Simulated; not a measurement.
A run. Input:

Input:
```yaml
crystal:
  lattice:
    - [2.73969, 0.0, 0.0]
    - [0.0, 2.73969, 0.0]
    - [0.0, 0.0, 3.79702]
  atoms:
    - { symbol: Ir, position: [0.0, 0.0, 0.0] }
    - { symbol: W, position: [0.5, 0.5, 0.5] }
kpoints:
  mp_grid: { grid: [12, 12, 9] }
basis: { xc_grid: 2 }
hamiltonian:
  xc: pbe
  pseudopotentials: { paw: { folder: ./paw }, kind: paw }
scf:
  occupations: { method: gaussian, width: 0.1 }
relax:
  f_tol: 0.02
  max_steps: 150
  cell: {}
output: { eigenvalues: true }
```

Output (shortened):

```
Pseudopotential: Ir, paw, valence charge 17
Pseudopotential: W, paw, valence charge 14
Functional definition: PBE
Crystal: 2 atoms, lattice volume = 28.500 Å³
Basis set: ecut = 420 eV, 561 PW (Γ), exchange–correlation on 40×40×54 points (8 copies of the dense FFT grid, shifted against one another)
Bands: 20, of which v1, the nominal top of the filled ones, is band 16 counted from 1 (15 counted from 0)
Symmetry: 16 space group operations
Space group: P4/mmm (ITA 123), of the structure as read, at distance tolerance 3.1e-5 Å
k-points: 140 of 1296
SCF 1 converged in 7 iterations: F = -22323.202592 eV  dr2 = 4.73e-8
relax step   1: F+E_penalty+E_count = -22323.20259239 eV  Δ(F+E_penalty+E_count) = +0.000e0 eV  max|allowed force component| = 0.0 eV/Å  Δτ_max = 0.0000 Å  P = +23.945 GPa  Ω = 28.500 Å³  (7 SCF iters, dr2 threshold 1.00e-7 eV, accepted)
Crystal: 2 atoms, lattice volume = 31.692 Å³
Basis set: ecut = 420 eV, 633 PW (Γ), exchange–correlation on 40×40×54 points (8 copies of the dense FFT grid, shifted against one another)
SCF 2 converged in 6 iterations: F = -22323.276496 eV  dr2 = 2.61e-9
relax step   2: F+E_penalty+E_count = -22323.27649574 eV  Δ(F+E_penalty+E_count) = -7.390e-2 eV  max|allowed force component| = 0.0 eV/Å  Δτ_max = 0.0000 Å  P = -13.566 GPa  Ω = 31.692 Å³  energy of the carried Pulay correction = -1.932e-3 eV  (6 SCF iters, …
Crystal: 2 atoms, lattice volume = 30.428 Å³
Basis set: ecut = 420 eV, 609 PW (Γ), exchange–correlation on 40×40×54 points (8 copies of the dense FFT grid, shifted against one another)
SCF 3 converged in 6 iterations: F = -22323.337464 eV  dr2 = 2.33e-10
relax step   3: F+E_penalty+E_count = -22323.33746413 eV  Δ(F+E_penalty+E_count) = -6.097e-2 eV  max|allowed force component| = 0.0 eV/Å  Δτ_max = 0.0000 Å  P = -1.406 GPa  Ω = 30.428 Å³  energy of the carried Pulay correction = -1.200e-3 eV  (6 SCF iters, …
Crystal: 2 atoms, lattice volume = 30.289 Å³
SCF 4 converged in 6 iterations: F = -22323.338749 eV  dr2 = 2.26e-11
relax step   4: F+E_penalty+E_count = -22323.33874905 eV  Δ(F+E_penalty+E_count) = -1.285e-3 eV  max|allowed force component| = 0.0 eV/Å  Δτ_max = 0.0000 Å  P = +0.142 GPa  Ω = 30.289 Å³  energy of the carried Pulay correction = -1.114e-3 eV  (6 SCF iters, …
Crystal: 2 atoms, lattice volume = 30.301 Å³
SCF 5 converged in 6 iterations: F = -22323.338769 eV  dr2 = 2.21e-13
relax step   5: F+E_penalty+E_count = -22323.33876930 eV  Δ(F+E_penalty+E_count) = -2.025e-5 eV  max|allowed force component| = 0.0 eV/Å  Δτ_max = 0.0000 Å  P = +0.003 GPa  Ω = 30.301 Å³  energy of the carried Pulay correction = -1.121e-3 eV  (6 SCF iters, …
Crystal: 2 atoms, lattice volume = 30.301 Å³
SCF 6 converged in 6 iterations: F = -22323.339802 eV  dr2 = 2.36e-13
relax step   6: F+E_penalty+E_count = -22323.33980191 eV  Δ(F+E_penalty+E_count) = -1.033e-3 eV  max|allowed force component| = 0.0 eV/Å  Δτ_max = 0.0000 Å  P = -0.015 GPa  Ω = 30.301 Å³  stress off target by 1.74e-2 GPa  SCF on the basis re-selected at this …
SCF converged after 6 iterations
Free energy (F): -22323.339802 eV
Harris-Foulkes:  -22323.339802 eV  (|F-HF|=7.28e-12)
Internal energy: -22323.336050 eV  (E = F + TS)
E sigma→0 (E₀):  -22323.337926 eV
Entropy (-TS):   -0.003752 eV (-1.876 meV/atom)
Fermi energy:    23.588181 eV
--- Per-component energies (eV) ---
  E_band       = -183.610546
  E_kinetic    = 960.014115
  E_local      = -1722.919292  (includes V_loc(G=0)·N_el)
  E_nonlocal   = 163.872896
  E_hartree    = 672.968795
  E_xc         = -498.026130
  E_vxc        = -488.186669  (∫ρ·V_xc dr)
  E_paw        = -17842.553449  (= ΣΔE_a)
  E_vpaw       = -442.329682  (= ΣTr[D̂ρ^β])
  E_aug_tail   = 0.000507  (compensation charges beyond the density's cutoff)
  E_ewald      = -4056.693491
  E_smearing   = -0.003752  (= −TS)
  E_closure    = 0.000000  (closes the sum)
  Σ components = -22323.339802   (vs F -22323.339802, Δ=0.00e0)
--- Forces (eV/Å), atoms counted from 1 ---
  atom   1  Ir     0.00000000     0.00000000     0.00000000
  atom   2  W      0.00000000     0.00000000     0.00000000
  max |Σ_I F_I| component: 0.0 eV/Å
--- Stress (GPa, compression-positive) ---
       -0.014447       0.000000       0.000000
        0.000000      -0.014447       0.000000
        0.000000       0.000000      -0.017386
  P = ⅓ Tr σ = -0.0154 GPa (-0.154 kbar)
--- Band table (eV; the first three rows and the last of 140) ---
  k-point 0: bands = ["-68.8772", "-50.6875", "-25.7377", "-25.5238", "-25.5238", "-14.9658", "-14.4652", "-14.4652", "13.4426", "16.7039", "17.4022", "20.9053", "20.9053", "21.4205", "23.2466", "24.0950", "25.9205", "27.5434", "27.5463", "27.5463"]
  k-point 1: bands = ["-68.8772", "-50.6876", "-25.7368", "-25.5237", "-25.5237", "-14.9724", "-14.4659", "-14.4659", "13.6274", "16.7828", "17.4756", "20.9945", "20.9945", "21.2703", "23.2722", "23.8187", "25.3746", "27.1811", "27.1811", "27.4942"]
  k-point 2: bands = ["-68.8772", "-50.6877", "-25.7346", "-25.5232", "-25.5232", "-14.9892", "-14.4675", "-14.4675", "14.1633", "16.9725", "17.6864", "20.8728", "21.2495", "21.2495", "22.9512", "23.3392", "24.3528", "26.3442", "26.3442", "27.3678"]
  k-point 139: bands = ["-68.8451", "-50.5883", "-25.8205", "-25.8205", "-25.6651", "-15.1604", "-15.1604", "-14.8416", "18.0294", "18.7391", "19.2422", "19.2422", "20.8303", "20.8303", "22.0400", "24.7499", "25.0748", "29.4090", "30.9688", "32.9563"]
--- Relaxed structure (5 steps of the walk, 5 accepted, 1 SCFs on fresh bases) ---
  F+E_penalty+E_count = -22323.33980191 eV   max|allowed force component| = 0.0 eV/Å   (the final SCF, on the basis selected at the relaxed cell)
  cell:  # Å, volume = 30.3013 Å³
    - [2.776937450000776, 0.0, 0.0]
    - [0.0, 2.776937450000777, 0.0]
    - [0.0, 0.0, 3.9294312930557305]
  atoms:
    - { symbol: Ir, position: [0.0, 0.0, 0.0] }
    - { symbol: W, position: [0.5, 0.5, 0.49999999999999994] }
```

Cost: about 40 core-seconds (a rough figure) on shared cores.

The start of the workflow was typed in or built on a structure type; neither database checked (COD, Materials Project) lists it. COD files the formula under space group No. 51. Whether it is the stable phase at ambient conditions was not checked. The cell was relaxed with PBE under the symmetry of its start; its stability against distortions is not shown here. No spin polarisation was allowed. Spin–orbit coupling is left out wherever it is not named.

Potentials: the earlier of the program's two PAW sets.

The program is a plane-wave DFT code.
